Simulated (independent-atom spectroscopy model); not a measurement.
**X-ray reflectivity of Be / Ag / VO₂ / Si**

Simulated: specular X-ray reflectivity by Parratt recursion with Névot-Croce roughness and Henke factors; no beam divergence or background; θ is the grazing angle of incidence, not 2θ. Photon energy 6930.3 eV; layers from the top.

| layer | density (g/cm³) | thickness (nm) | roughness of its top (nm) |
| --- | --- | --- | --- |
| Be | 1.72 | 4.78 | 0.91 |
| Ag | 10.21 | 15 | 0.6 |
| VO₂ | 4.33 | 54.8 | 0.38 |
| Si | 2.33 | substrate | 0.63 |

(θ (°), log₁₀ R): (0.070, -0.01), (0.090, -0.01), (0.110, -0.01), (0.130, -0.01), (0.150, -0.02), (0.170, -0.02), (0.190, -0.02), (0.210, -0.03), (0.230, -0.03), (0.250, -0.04), (0.270, -0.04), (0.290, -0.05), (0.310, -0.06), (0.330, -0.07), (0.350, -0.08), (0.370, -0.10), (0.390, -0.11), (0.410, -0.14), (0.430, -0.17), (0.450, -0.21), (0.470, -0.26), (0.490, -0.34), (0.510, -0.44), (0.530, -0.61), (0.550, -0.82), (0.570, -1.12), (0.590, -1.55), (0.610, -1.71), (0.630, -1.77), (0.650, -1.59), (0.670, -1.44), (0.690, -1.48), (0.710, -1.49), (0.730, -1.49), (0.750, -1.62), (0.770, -1.83), (0.790, -1.94), (0.810, -2.17), (0.830, -2.68), (0.850, -2.75), (0.870, -2.70), (0.890, -2.66), (0.910, -2.32), (0.930, -2.17), (0.950, -2.20), (0.970, -2.16), (0.990, -2.09), (1.010, -2.18), (1.030, -2.35), (1.050, -2.41), (1.070, -2.52), (1.090, -2.87), (1.110, -3.24), (1.130, -3.30), (1.150, -3.64), (1.170, -3.42), (1.190, -3.01), (1.210, -2.94), (1.230, -2.92), (1.250, -2.77)

The reflectivity stays below one half from 0.49° on. Away from its ends the grid shows 4 minima deeper than 0.02 in log₁₀ R, and log₁₀ R is -2.8 at 1.25°. Above the critical angle this step would barely resolve the fastest fringes.
